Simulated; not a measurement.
A run. Input:

Input:
```yaml
crystal:
  lattice:
    - [6.4642579747, 3.7321410818, 5.2677781191]
    - [-6.4642579747, 3.7321410818, 5.2677781191]
    - [0.0, -7.4642821636, 5.2677781191]
  atoms:
    - { symbol: Co, position: [0.2447101875, 0.7455227309, 0.2483279235] }
    - { symbol: Co, position: [0.7552898125, 0.2544772691, 0.7516720765] }
    - { symbol: Co, position: [0.2483279235, 0.2447101875, 0.7455227309] }
    - { symbol: Co, position: [0.7516720765, 0.7552898125, 0.2544772691] }
    - { symbol: Co, position: [0.7455227309, 0.2483279235, 0.2447101875] }
    - { symbol: Co, position: [0.2544772691, 0.7516720765, 0.7552898125] }
    - { symbol: Co, position: [0.7476657496, 0.7476657496, 0.7476657496] }
    - { symbol: Co, position: [0.2523342504, 0.2523342504, 0.2523342504] }
    - { symbol: Sn, position: [0.6801148028, 0.0024454239, 0.8342411993] }
    - { symbol: Sn, position: [0.3198851972, 0.9975545761, 0.1657588007] }
    - { symbol: Sn, position: [0.8342411993, 0.6801148028, 0.0024454239] }
    - { symbol: Sn, position: [0.1657588007, 0.3198851972, 0.9975545761] }
    - { symbol: Sn, position: [0.0024454239, 0.8342411993, 0.6801148028] }
    - { symbol: Sn, position: [0.9975545761, 0.1657588007, 0.3198851972] }
    - { symbol: Sn, position: [0.1797233348, 0.4990716911, 0.6662000376] }
    - { symbol: Sn, position: [0.8202766652, 0.5009283089, 0.3337999624] }
    - { symbol: Sn, position: [0.6662000376, 0.1797233348, 0.4990716911] }
    - { symbol: Sn, position: [0.3337999624, 0.8202766652, 0.5009283089] }
    - { symbol: Sn, position: [0.4990716911, 0.6662000376, 0.1797233348] }
    - { symbol: Sn, position: [0.5009283089, 0.3337999624, 0.8202766652] }
    - { symbol: Te, position: [0.1602412192, 0.4965650851, 0.3457213806] }
    - { symbol: Te, position: [0.8397587808, 0.5034349149, 0.6542786194] }
    - { symbol: Te, position: [0.3457213806, 0.1602412192, 0.4965650851] }
    - { symbol: Te, position: [0.6542786194, 0.8397587808, 0.5034349149] }
    - { symbol: Te, position: [0.4965650851, 0.3457213806, 0.1602412192] }
    - { symbol: Te, position: [0.5034349149, 0.6542786194, 0.8397587808] }
    - { symbol: Te, position: [0.6607754666, 0.9995808763, 0.1543733874] }
    - { symbol: Te, position: [0.3392245334, 0.0004191237, 0.8456266126] }
    - { symbol: Te, position: [0.1543733874, 0.6607754666, 0.9995808763] }
    - { symbol: Te, position: [0.8456266126, 0.3392245334, 0.0004191237] }
    - { symbol: Te, position: [0.9995808763, 0.1543733874, 0.6607754666] }
    - { symbol: Te, position: [0.0004191237, 0.8456266126, 0.3392245334] }
kpoints:
  mp_grid: { grid: [3, 3, 3] }
hamiltonian:
  xc: r2scan
  pseudopotentials: { kind: paw }
scf:
  occupations: { method: gaussian, width: 0.01 }
relax:
  f_tol: 0.01
  max_steps: 60
  cell: { stress_tol: 0.008 }
output: { eigenvalues: true }
```

Output (shortened):

```
Pseudopotential: Co, paw, valence charge 17
Pseudopotential: Sn, paw, valence charge 14
Pseudopotential: Te, paw, valence charge 16
Functional definition: r2SCAN
Crystal: 32 atoms, lattice volume = 762.527 Å³
Basis set: ecut = 500 eV, 19381 PW (Γ), exchange–correlation on 288×288×288 points (64 copies of the dense FFT grid, shifted against one another)
Bands: 298, of which v1, the nominal top of the filled ones, is band 248 counted from 1 (247 counted from 0)
Symmetry: 6 space group operations
Space group: R-3 (ITA 148), of the structure as read, at distance tolerance 9.1e-5 Å
k-points: 6 of 27
SCF 1 converged in 14 iterations: F = -197460.808163 eV  dr2 = 5.23e-8
relax step   1: F+E_penalty+E_count = -197460.80816299 eV  Δ(F+E_penalty+E_count) = +0.000e0 eV  max|allowed force component| = 1.355e-2 eV/Å  Δτ_max = 0.0000 Å  P = +0.014 GPa  Ω = 762.527 Å³  (14 SCF iters, dr2 threshold 1.00e-7 eV, accepted)
Crystal: 32 atoms, lattice volume = 762.969 Å³
SCF 2 converged in 10 iterations: F = -197460.807957 eV  dr2 = 5.93e-9
relax step   2: F+E_penalty+E_count = -197460.80795744 eV  Δ(F+E_penalty+E_count) = +2.056e-4 eV  max|allowed force component| = 1.384e-2 eV/Å  Δτ_max = 0.0041 Å  P = -0.029 GPa  Ω = 762.969 Å³  energy of the carried Pulay correction = -9.416e-5 eV  (10 SCF …
Crystal: 32 atoms, lattice volume = 762.538 Å³
Basis set: ecut = 500 eV, 19369 PW (Γ), exchange–correlation on 288×288×288 points (64 copies of the dense FFT grid, shifted against one another)
SCF 3 converged in 13 iterations: F = -197460.808241 eV  dr2 = 6.91e-12
relax step   3: F+E_penalty+E_count = -197460.80824053 eV  Δ(F+E_penalty+E_count) = -7.754e-5 eV  max|allowed force component| = 1.876e-3 eV/Å  Δτ_max = 0.0020 Å  P = +0.017 GPa  Ω = 762.538 Å³  energy of the carried Pulay correction = -2.310e-6 eV  (13 SCF iters, accepted)
Crystal: 32 atoms, lattice volume = 762.742 Å³
SCF 4 converged in 10 iterations: F = -197460.808209 eV  dr2 = 2.14e-10
relax step   4: F+E_penalty+E_count = -197460.80820870 eV  Δ(F+E_penalty+E_count) = +3.183e-5 eV  max|allowed force component| = 1.542e-3 eV/Å  Δτ_max = 0.0006 Å  P = -0.006 GPa  Ω = 762.742 Å³  energy of the carried Pulay correction = -4.588e-5 eV  (10 SCF …
Crystal: 32 atoms, lattice volume = 762.742 Å³
SCF 5 converged in 8 iterations: F = -197460.808244 eV  dr2 = 2.66e-12
relax step   5: F+E_penalty+E_count = -197460.80824363 eV  Δ(F+E_penalty+E_count) = -3.493e-5 eV  max|allowed force component| = 1.542e-3 eV/Å  Δτ_max = 0.0000 Å  P = -0.006 GPa  Ω = 762.742 Å³  stress off target by 6.88e-3 GPa  SCF on the basis re-selected …
SCF converged after 8 iterations
Free energy (F): -197460.808244 eV
Harris-Foulkes:  -197460.808244 eV  (|F-HF|=5.82e-11)
Internal energy: -197460.808244 eV  (E = F + TS)
E sigma→0 (E₀):  -197460.808244 eV
Fermi energy:    11.675064 eV
--- Per-component energies (eV) ---
  E_band       = -6768.279304
  E_kinetic    = 8070.804557
  E_local      = -58518.311120  (includes V_loc(G=0)·N_el)
  E_nonlocal   = -433.515108
  E_hartree    = 30732.545948
  E_xc         = -7145.604808
  E_vxc        = -4441.684990  (∫ρ·V_xc dr)
  E_paw        = -118376.865956  (= ΣΔE_a)
  E_vpaw       = -13188.583546  (= ΣTr[D̂ρ^β])
  E_aug_tail   = -0.000203  (compensation charges beyond the density's cutoff)
  E_vtau       = 277.919084  (kinetic-family band-sum trace: ∫τ·v_τ [+ j·A + Jᵃ·Aᵃ] dr)
  E_ewald      = -51799.742007
  E_core_change = 9.880454  (= ΣΔE_core)
  E_smearing   =  0.000000  (= −TS)
  E_closure    =  0.000000  (closes the sum)
  Σ components = -197460.808244   (vs F -197460.808244, Δ=0.00e0)
--- Forces (eV/Å), atoms counted from 1 ---
  atom   1  Co    -0.00044488    -0.00081010     0.00031093
  atom   2  Co     0.00044488     0.00081010    -0.00031093
  atom   3  Co     0.00092400     0.00001977     0.00031093
  atom   4  Co    -0.00092400    -0.00001977    -0.00031093
  atom   5  Co    -0.00047913     0.00079032     0.00031093
  atom   6  Co     0.00047913    -0.00079032    -0.00031093
  atom   7  Co     0.00000000     0.00000000    -0.00061721
  atom   8  Co     0.00000000     0.00000000     0.00061721
  atom   9  Sn     0.00077916     0.00061258    -0.00020175
  atom  10  Sn    -0.00077916    -0.00061258     0.00020175
  atom  11  Sn    -0.00092009     0.00036848    -0.00020175
  atom  12  Sn     0.00092009    -0.00036848     0.00020175
  atom  13  Sn     0.00014093    -0.00098106    -0.00020175
  atom  14  Sn    -0.00014093     0.00098106     0.00020175
  atom  15  Sn     0.00008646     0.00018478     0.00041785
  atom  16  Sn    -0.00008646    -0.00018478    -0.00041785
  atom  17  Sn    -0.00020326    -0.00001752     0.00041785
  atom  18  Sn     0.00020326     0.00001752    -0.00041785
  atom  19  Sn     0.00011680    -0.00016727     0.00041785
  atom  20  Sn    -0.00011680     0.00016727    -0.00041785
  atom  21  Te     0.00122418     0.00096284    -0.00040205
  atom  22  Te    -0.00122418    -0.00096284     0.00040205
  atom  23  Te    -0.00144593     0.00057875    -0.00040205
  atom  24  Te     0.00144593    -0.00057875     0.00040205
  atom  25  Te     0.00022175    -0.00154159    -0.00040205
  atom  26  Te    -0.00022175     0.00154159     0.00040205
  atom  27  Te     0.00065693     0.00002463     0.00106643
  atom  28  Te    -0.00065693    -0.00002463    -0.00106643
  atom  29  Te    -0.00034979     0.00055661     0.00106643
  atom  30  Te     0.00034979    -0.00055661    -0.00106643
  atom  31  Te    -0.00030714    -0.00058123     0.00106643
  atom  32  Te     0.00030714     0.00058123    -0.00106643
  max |Σ_I F_I| component: 4.93e-18 eV/Å
--- Stress (GPa, compression-positive) ---
       -0.005063       0.000000       0.000000
        0.000000      -0.005063       0.000000
        0.000000       0.000000      -0.006881
  P = ⅓ Tr σ = -0.0057 GPa (-0.057 kbar)
--- Band table (eV; the first three rows and the last of 6) ---
  k-point 0: bands = ["-86.5471", "-86.5471", "-86.5208", "-86.5208", "-86.5208", "-86.5208", "-86.5208", "-86.5208", "-48.4478", "-48.4478", "-48.4478", "-48.4478", "-48.4306", "-48.4306", "-48.4306", "-48.4306", "-48.4306", "-48.4306", "-48.4059", …
  k-point 1: bands = ["-86.5471", "-86.5471", "-86.5208", "-86.5208", "-86.5208", "-86.5208", "-86.5208", "-86.5208", "-48.4478", "-48.4478", "-48.4478", "-48.4478", "-48.4306", "-48.4306", "-48.4306", "-48.4306", "-48.4306", "-48.4306", "-48.4059", …
  k-point 2: bands = ["-86.5471", "-86.5471", "-86.5208", "-86.5208", "-86.5208", "-86.5208", "-86.5208", "-86.5208", "-48.4478", "-48.4478", "-48.4478", "-48.4478", "-48.4306", "-48.4306", "-48.4306", "-48.4306", "-48.4306", "-48.4306", "-48.4058", …
  k-point 5: bands = ["-86.5471", "-86.5471", "-86.5208", "-86.5208", "-86.5208", "-86.5208", "-86.5208", "-86.5208", "-48.4478", "-48.4478", "-48.4478", "-48.4478", "-48.4306", "-48.4306", "-48.4306", "-48.4306", "-48.4306", "-48.4306", "-48.4058", …
--- Relaxed structure (4 steps of the walk, 3 accepted, 1 SCFs on fresh bases) ---
  F+E_penalty+E_count = -197460.80824363 eV   max|allowed force component| = 1.542e-3 eV/Å   (the final SCF, on the basis selected at the relaxed cell)
  cell:  # Å, volume = 762.7423 Å³
    - [6.4647581590116205, 3.7324298633511885, 5.268447661880163]
    - [-6.4647581590116205, 3.7324298633511885, 5.268447661880163]
    - [0.0, -7.464859726702378, 5.268447661880163]
  atoms:
    - { symbol: Co, position: [0.24485336994360962, 0.745507513941111, 0.24834461351146847] }
    - { symbol: Co, position: [0.7551466300563903, 0.25449248605888886, 0.7516553864885314] }
    - { symbol: Co, position: [0.24834461351146864, 0.24485336994360957, 0.7455075139411111] }
    - { symbol: Co, position: [0.7516553864885314, 0.7551466300563904, 0.25449248605888874] }
    - { symbol: Co, position: [0.7455075139411111, 0.24834461351146866, 0.2448533699436095] }
    - { symbol: Co, position: [0.25449248605888874, 0.7516553864885314, 0.7551466300563904] }
    - { symbol: Co, position: [0.7478152727973857, 0.7478152727973857, 0.7478152727973857] }
    - { symbol: Co, position: [0.25218472720261437, 0.25218472720261437, 0.2521847272026143] }
    - { symbol: Sn, position: [0.6801827437037762, 0.0025154255198497344, 0.8343105594686654] }
    - { symbol: Sn, position: [0.3198172562962238, 0.9974845744801502, 0.16568944053133444] }
    - { symbol: Sn, position: [0.8343105594686655, 0.6801827437037763, 0.0025154255198498454] }
    - { symbol: Sn, position: [0.1656894405313345, 0.3198172562962238, 0.9974845744801502] }
    - { symbol: Sn, position: [0.0025154255198498454, 0.8343105594686655, 0.6801827437037763] }
    - { symbol: Sn, position: [0.9974845744801502, 0.16568944053133455, 0.3198172562962238] }
    - { symbol: Sn, position: [0.17973835404096344, 0.49909493081084066, 0.6661412524474188] }
    - { symbol: Sn, position: [0.8202616459590364, 0.5009050691891592, 0.33385874755258105] }
    - { symbol: Sn, position: [0.6661412524474188, 0.17973835404096344, 0.49909493081084066] }
    - { symbol: Sn, position: [0.33385874755258116, 0.8202616459590364, 0.5009050691891592] }
    - { symbol: Sn, position: [0.4990949308108406, 0.6661412524474188, 0.17973835404096344] }
    - { symbol: Sn, position: [0.5009050691891591, 0.33385874755258105, 0.8202616459590364] }
    - { symbol: Te, position: [0.16017490807343737, 0.49649573069838493, 0.3456747550995378] }
    - { symbol: Te, position: [0.8398250919265626, 0.5035042693016151, 0.6543252449004621] }
    - { symbol: Te, position: [0.3456747550995378, 0.16017490807343732, 0.49649573069838504] }
    - { symbol: Te, position: [0.6543252449004622, 0.8398250919265629, 0.503504269301615] }
    - { symbol: Te, position: [0.49649573069838504, 0.3456747550995378, 0.16017490807343726] }
    - { symbol: Te, position: [0.5035042693016151, 0.6543252449004622, 0.8398250919265626] }
    - { symbol: Te, position: [0.6607344479045101, 0.9995627333403325, 0.15443701217896677] }
    - { symbol: Te, position: [0.33926555209549, 0.00043726665966759004, 0.8455629878210331] }
    - { symbol: Te, position: [0.15443701217896688, 0.66073444790451, 0.9995627333403324] }
    - { symbol: Te, position: [0.8455629878210331, 0.33926555209549003, 0.0004372666596674235] }
    - { symbol: Te, position: [0.9995627333403325, 0.15443701217896694, 0.6607344479045099] }
    - { symbol: Te, position: [0.00043726665966759004, 0.8455629878210331, 0.3392655520954898] }
```

Cost: roughly 15 core-minutes on shared cores.

The workflow started from a Materials Project entry (that database holds measured and hypothetical structures alike); the Crystallography Open Database copy checked does not list it. Whether it is the stable phase at ambient conditions was not checked. The r²SCAN relaxation kept the symmetry of its start; whether a distortion lowers the energy is not shown. The run is not spin-polarised. Spin–orbit coupling is left out wherever it is not named.

Potentials: the later of the program's two PAW sets.

The program is a plane-wave DFT code.
